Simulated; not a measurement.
Y₂F₂N:
```
CELL_PARAMETERS angstrom
      3.40593     0.00000     0.00000
     -1.70296     2.94962     0.00000
      0.00000     0.00000    37.00000
ATOMIC_POSITIONS crystal
  F  0.00000 0.00000 0.42658
  Y  0.66667 0.33333 0.46270
  N  0.00000 0.00000 0.50000
  Y  0.33333 0.66667 0.53730
  F  0.00000 0.00000 0.57342
```
The run is spin-polarised and ferromagnetic, with a moment of about 0.2 μB on each Y.
The layer is periodic in x and y and isolated along z.

Relaxed with PBE. Special points in fractions of this cell's reciprocal vectors: Γ (0.000, 0.000, 0.000); M (0.500, 0.000, 0.000); K (0.333, 0.333, 0.000).

Question: List the band energies nearest the Fermi level at these points for PBE (plane waves, PAW).

Answer: In eV from the Fermi level; about four levels below and three above (degenerate sets whole), none deeper than 8.9 eV; points with the same levels are listed once.

```
k                            below                above
---  -----------------------------  -------------------
Γ ↑  -6.36 -6.36 -3.55 -3.15 -3.15       0.66 1.84 2.15
M ↑        -4.28 -3.08 -3.07 -0.68       1.87 3.15 4.09
K ↑        -6.19 -3.78 -3.78 -2.96  0.73 0.73 3.61 3.61
Γ ↓  -6.35 -6.35 -3.45 -3.13 -3.13       1.09 1.95 2.45
M ↓        -4.21 -3.08 -3.04 -0.30       2.22 3.29 4.20
K ↓        -6.19 -3.72 -3.72 -2.95  1.12 1.12 3.76 3.76
```

Space group P-3m1 (M2XT2 MXene (hcp sites)-type). The layer was typed in or built on a layer type; whether it exists free-standing was not checked. The cell was relaxed with PBE under the symmetry of its start; its stability against distortions is not shown here. Magnetic state: ferromagnetic, not a proven ground state. No Hubbard U is applied. Spin–orbit coupling is left out wherever it is not named.

Potentials: the later of the program's two PAW sets.
